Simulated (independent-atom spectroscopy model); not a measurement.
X-ray reflectivity of MgO / Si

Calculated: specular X-ray reflectivity by Parratt recursion with Névot-Croce roughness and Henke factors; no beam divergence or background; θ is the grazing angle of incidence, not 2θ. Photon energy 8047.8 eV; layers from the top.

| layer | density (g/cm³) | thickness (nm) | roughness of its top (nm) |
| --- | --- | --- | --- |
| MgO | 3.18 | 5.27 | 0.8 |
| Si | 2.33 | substrate | 0.8 |

(θ (°), log₁₀ R): (0.100, -0.01), (0.150, -0.01), (0.200, -0.02), (0.250, -0.62), (0.300, -1.05), (0.350, -1.36), (0.400, -1.62), (0.450, -1.87), (0.500, -2.11), (0.550, -2.36), (0.600, -2.61), (0.650, -2.87), (0.700, -3.14), (0.750, -3.41), (0.800, -3.67), (0.850, -3.88), (0.900, -4.03), (0.950, -4.12), (1.000, -4.17), (1.050, -4.22), (1.100, -4.28), (1.150, -4.36), (1.200, -4.46), (1.250, -4.58), (1.300, -4.72), (1.350, -4.88), (1.400, -5.06), (1.450, -5.26), (1.500, -5.49), (1.550, -5.72), (1.600, -5.96), (1.650, -6.17), (1.700, -6.34), (1.750, -6.44), (1.800, -6.51), (1.850, -6.57), (1.900, -6.64), (1.950, -6.72), (2.000, -6.82), (2.050, -6.95), (2.100, -7.09), (2.150, -7.26), (2.200, -7.45), (2.250, -7.67), (2.300, -7.90), (2.350, -8.15), (2.400, -8.41), (2.450, -8.67), (2.500, -8.90)

The reflectivity stays below one half from 0.25° on. Away from its ends the grid shows no minima deeper than 0.02 in log₁₀ R, and log₁₀ R is -8.9 at 2.5°.
